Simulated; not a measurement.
Here is the system:

TiS₂:
```cif
data_S2Ti
_chemical_formula_sum 'Ti1 S2'
_space_group_name_H-M_alt 'P 1'
_space_group_IT_number 1
_cell_length_a 3.41480
_cell_length_b 3.41480
_cell_length_c 5.78908
_cell_angle_alpha 90.000
_cell_angle_beta 90.000
_cell_angle_gamma 120.000
loop_
_space_group_symop_operation_xyz
  'x, y, z'
loop_
_atom_site_label
_atom_site_type_symbol
_atom_site_fract_x
_atom_site_fract_y
_atom_site_fract_z
_atom_site_occupancy
Ti1 Ti 0.00000 0.00000 0.00000 1
S1 S 0.33333 0.66667 0.24213 1
S2 S 0.66667 0.33333 0.75787 1
```

This is the r²SCAN+D4-relaxed structure.

### Question
All from r²SCAN+D4 in a plane-wave PAW code, unless another level is named. Give the highest zone-centre frequency (without LO–TO term).

### Answer
11.29 THz.

### Question
And the Hill bulk and shear moduli?

### Answer
39.0 and 28.5 GPa.

### Question
What about the vibrational entropy at 300 K?

### Answer
28.0 J/(K·mol of atoms).

Space group P-3m1 (CdI2 type). The r²SCAN+D4 relaxation kept the symmetry of its start; phonons on a q-mesh show no instability. No spin polarisation was allowed.

Potentials: the later of the program's two PAW sets.
